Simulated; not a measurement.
Here is the system:

Bi2Te3:
```xyz
5
Lattice="2.1935 1.2664 10.0937 -2.1935 1.2664 10.0937 0.0000 -2.5328 10.0937" Properties=species:S:1:pos:R:3 pbc="T T T"
Bi     0.0000     0.0000    18.1638
Bi     0.0000     0.0000    12.1172
Te     0.0000     0.0000    23.9433
Te     0.0000     0.0000     6.3376
Te     0.0000     0.0000     0.0000
```

This is the PBE+D3(BJ)-relaxed structure.

Q: All from PBE+D3(BJ) in a plane-wave PAW code, unless another level is named. Give the Bader charges.

A: Bi +0.68, Te -0.61 to -0.38 e.

Space group R-3m. The cell was relaxed with PBE+D3(BJ) under the symmetry of its start; of distortions, only those at the zone centre were tested. Scalar-relativistic: spin–orbit coupling is off unless named, which matters more the heavier the elements.

Potentials: the later of the program's two PAW sets.
